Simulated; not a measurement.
The relaxed structure here is a generated cell of Si2W: the first start was made by a random draw of sites in a space group, and the end was not matched to a known phase here, so it may be hypothetical. Known forms of Si2W include space group No. 139.

A relaxed structure of Si₂W. Space group Cccm (No. 66). All values below come from PBEsol (plane waves to 420 eV, PAW, scalar-relativistic).

```cif
data_Si8W4
_chemical_formula_sum 'Si8 W4'
_space_group_name_H-M_alt 'Cccm'
_space_group_IT_number 66
_space_group_name_Hall '-C 2 2c'
_cell_length_a 6.13068
_cell_length_b 6.26780
_cell_length_c 5.02687
_cell_angle_alpha 90.000
_cell_angle_beta 90.000
_cell_angle_gamma 90.000
loop_
_atom_site_label
_atom_site_type_symbol
_atom_site_symmetry_multiplicity
_atom_site_Wyckoff_symbol
_atom_site_fract_x
_atom_site_fract_y
_atom_site_fract_z
_atom_site_occupancy
Si1 Si 8 l 0.11327 0.36418 0.00000 1
W1 W 4 a 0.00000 0.00000 0.25000 1
```
(The calculation used a cell of 6 atoms; values per cell refer to that cell.)

- Volume per atom: 16.10 Å³
- Band gap: no gap (metallic)
- Density of states at the Fermi level: about 0.40 states/eV/atom (0.05 eV Fermi–Dirac broadening, 11×11×9 k-mesh)
- Shortest distances: Si–Si 2.20 Å; W–W 2.51 Å; Si–W 2.70 Å
- k-mesh: 11×11×9

Band energies at high-symmetry points (eV from the Fermi level; labels of this space group; no spin-orbit coupling), from −5 eV up to 1.6 eV:

| point | energies |
|---|---|
| Γ | -5.00 -4.38 -3.97 -3.90 -2.93 -1.98 -0.15 0.71 0.95 1.34 |
| Y | -4.89 -4.68 -4.58 -3.13 -2.34 -2.20 -1.46 -1.13 -0.39 0.76 0.93 1.45 |
| C0 | -4.89 -4.68 -4.57 -3.13 -2.34 -2.21 -1.47 -1.13 -0.37 0.76 0.92 1.46 |
| Σ0 | -4.89 -4.68 -4.57 -3.13 -2.34 -2.21 -1.47 -1.13 -0.37 0.76 0.92 1.46 |
| Z | -4.73 -4.73 -3.75 -3.75 -2.84 -2.84 -1.74 -1.74 -1.30 -1.30 0.03 0.03 0.63 0.63 |
| A0 | -4.81 -4.81 -4.67 -4.67 -1.04 -1.04 -0.80 -0.80 -0.45 -0.45 -0.11 -0.11 0.22 0.22 |
| E0 | -4.81 -4.81 -4.67 -4.67 -1.04 -1.04 -0.80 -0.80 -0.45 -0.45 -0.11 -0.11 0.22 0.22 |
| T | -4.76 -4.76 -4.73 -4.73 -1.04 -1.04 -0.80 -0.80 -0.45 -0.45 -0.11 -0.11 0.21 0.21 |

The calculation was done without spin polarisation, so magnetic order was not tested.

The run could not lose the symmetry of its start: the end is stationary, and may be a saddle point rather than a minimum.
